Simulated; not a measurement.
HfO₂:
Space group P2₁/c (No. 14); a = 5.096 Å, b = 5.178 Å, c = 5.271 Å, α = 90.00°, β = 99.62°, γ = 90.00°

```json
[
 {"atom": "Hf", "site": "4e", "symmetry": "1", "x": "0.2771", "y": "0.0430", "z": "0.2082"},
 {"atom": "O", "site": "4e", "symmetry": "1", "x": "0.5529", "y": "0.2582", "z": "0.0200"},
 {"atom": "O", "site": "4e", "symmetry": "1", "x": "0.0713", "y": "0.3374", "z": "0.3408"}
]
```

Relaxed with PBEsol.

Task: Give the optical modes at the zone centre with their infrared activity from DFPT, plane-wave PAW PBEsol.

Result: Transverse frequencies, without the LO–TO term; a row sums one degenerate level.

| ω (cm⁻¹) | degeneracy | IR ((D/Å)²/amu) | activity | symmetry |
|---|---|---|---|---|
| 116 | 1 | 0.00 | IR-inactive | Ag |
| 127 | 1 | 0.00 | IR-inactive | Bg |
| 130 | 1 | 0.04 | IR | Au |
| 130 | 1 | 0.00 | IR-inactive | Ag |
| 144 | 1 | 0.00 | IR-inactive | Ag |
| 163 | 1 | 0.00 | IR-inactive | Bg |
| 179 | 1 | 0.86 | IR | Au |
| 227 | 1 | 19.57 | IR | Bu |
| 238 | 1 | 0.00 | IR-inactive | Bg |
| 246 | 1 | 0.28 | IR | Bu |
| 249 | 1 | 0.00 | IR-inactive | Ag |
| 250 | 1 | 16.91 | IR | Au |
| 310 | 1 | 63.22 | IR | Bu |
| 324 | 1 | 0.00 | IR-inactive | Ag |
| 325 | 1 | 0.00 | IR-inactive | Bg |
| 331 | 1 | 26.27 | IR | Bu |
| 343 | 1 | 36.93 | IR | Au |
| 376 | 1 | 0.00 | IR-inactive | Ag |
| 385 | 1 | 42.35 | IR | Bu |
| 391 | 1 | 0.00 | IR-inactive | Bg |
| 400 | 1 | 28.43 | IR | Au |
| 482 | 1 | 0.00 | IR-inactive | Ag |
| 490 | 1 | 13.45 | IR | Au |
| 500 | 1 | 0.00 | IR-inactive | Bg |
| 502 | 1 | 19.85 | IR | Bu |
| 538 | 1 | 0.00 | IR-inactive | Bg |
| 557 | 1 | 0.00 | IR-inactive | Ag |
| 591 | 1 | 13.47 | IR | Au |
| 617 | 1 | 0.00 | IR-inactive | Bg |
| 641 | 1 | 0.05 | IR | Au |
| 651 | 1 | 0.00 | IR-inactive | Ag |
| 718 | 1 | 15.58 | IR | Bu |
| 755 | 1 | 0.00 | IR-inactive | Bg |

Task: How high does the top mode go among those that the LO–TO term moves?

Result: 790 cm⁻¹ for q along x, 728 cm⁻¹ for q along y, 721 cm⁻¹ for q along z.

Space group P2_1/c. The PBEsol relaxation kept the symmetry of its start. No spin polarisation was allowed. Spin–orbit coupling is left out wherever it is not named.

Potentials: the earlier of the program's two PAW sets. The files were generated under PBE; for other functionals the program regenerates the frozen cores, and for LDA and PBEsol the local potential too.
